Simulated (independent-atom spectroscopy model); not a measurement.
X-ray reflectivity of NbN / Al / Al₂O₃

Calculated: specular X-ray reflectivity by Parratt recursion with Névot-Croce roughness and Henke factors; no beam divergence or background; θ is the grazing angle of incidence, not 2θ. Photon energy 8047.8 eV; layers from the top.

```csv
layer,density (g/cm³),thickness (nm),roughness of its top (nm)
NbN,8.36,55.7,0.35
Al,2.35,15.8,0.68
Al₂O₃,3.95,substrate,0.2
```

(θ (°), log₁₀ R): (0.060, -0.01), (0.070, -0.01), (0.080, -0.01), (0.090, -0.01), (0.100, -0.01), (0.110, -0.01), (0.120, -0.01), (0.130, -0.02), (0.140, -0.02), (0.150, -0.02), (0.160, -0.02), (0.170, -0.02), (0.180, -0.02), (0.190, -0.02), (0.200, -0.03), (0.210, -0.03), (0.220, -0.03), (0.230, -0.03), (0.240, -0.03), (0.250, -0.04), (0.260, -0.04), (0.270, -0.04), (0.280, -0.05), (0.290, -0.05), (0.300, -0.05), (0.310, -0.06), (0.320, -0.06), (0.330, -0.07), (0.340, -0.08), (0.350, -0.08), (0.360, -0.10), (0.370, -0.11), (0.380, -0.14), (0.390, -0.20), (0.400, -0.32), (0.410, -0.45), (0.420, -0.60), (0.430, -0.80), (0.440, -0.72), (0.450, -0.82), (0.460, -1.16), (0.470, -1.12), (0.480, -0.94), (0.490, -1.03), (0.500, -1.38), (0.510, -1.56), (0.520, -1.28), (0.530, -1.19), (0.540, -1.31), (0.550, -1.61)

The reflectivity stays below one half from 0.4° on. Away from its ends the grid shows 3 minima deeper than 0.02 in log₁₀ R, and log₁₀ R is -1.6 at 0.55°.
